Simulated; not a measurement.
According to the unnamed program at the PBEsol level (PAW), TeO$_{2}$ in the orthorhombic phase (P2_12_12_1; Te on 4a, O on 4a, O on 4a) relaxes to a = 4.295 Å, b = 4.940 Å, c = 8.565 Å. Its formation energy from the elements is -1.01 eV/atom, with no fitted shifts.

The Kohn–Sham gap is 2.92 eV (indirect). HSE06 on the same cell gives 4.12 eV. Gap from PBEsol with spin–orbit coupling: 2.79 eV. The electron mass is 0.42, 0.70, 0.86 mₑ (principal values).

An equation-of-state fit gives a bulk modulus of 23.3 GPa.

The workflow started from a Materials Project entry (that database holds measured and hypothetical structures alike); the Crystallography Open Database files this formula in space group No. 19, but the cells were not matched. Its standing as an ambient phase is unchecked. Symmetry was held in the PBEsol relaxation; its stability against distortions is not shown here. The references are the lowest solids computed at this level, not always the standard phases (solids in place of the gases). Spin–orbit coupling is left out wherever it is not named.

Potentials: the earlier of the program's two PAW sets. The files were generated under PBE; for other functionals the program regenerates the frozen cores, and for LDA and PBEsol the local potential too.
